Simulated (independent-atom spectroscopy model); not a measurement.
X-ray fluorescence of Cs₂NaCrF₆

Material: Cs₂NaCrF₆, density 4.177 g/cm³ (from a DFT-relaxed cell). Calculated with the Sherman equation for a thick sample under monochromatic light: primary fluorescence only, ideal detector. Only a fixed set of main lines is modelled (Kα, Kβ; from Sc Lℓ, Lη, Lα, Lβ1-4,6,15, Lγ1-3; from Gd Mα and Mβ, which are rough), and Siegbahn partners within 80 eV are merged at their weighted mean. Lines under 1 keV or 0.3 % are left out.

Conditions: 12 keV photons, incidence 45°, take-off 45° from the surface.

| energy (keV) | assignment | relative intensity | depth (μm) |
| --- | --- | --- | --- |
| 3.795 | Cs Lℓ | 3.0 | 4.0 |
| 4.142 | Cs Lη | 1.5 | 4.8 |
| 4.285 | Cs Lα1,2 | 100.0 | 5.1 |
| 4.620 | Cs Lβ1 | 65.5 | 6.0 |
| 4.690 | Cs Lβ3,4 | 31.5 | 6.1 |
| 4.781 | Cs Lβ6 | 1.0 | 6.4 |
| 4.935 | Cs Lβ2,15 | 19.9 | 6.7 |
| 5.281 | Cs Lγ1 | 6.4 | 3.8 |
| 5.412 | Cr Kα1,2 | 61.0 | 3.1 |
| 5.549 | Cs Lγ2,3 | 3.8 | 3.3 |
| 5.947 | Cr Kβ1,3 | 8.6 | 3.4 |

The depth is the 1/e sampling depth of each line in this geometry.

No peak is listed for Na, F: its lines are not excited, lie outside the range or fall under the cut.
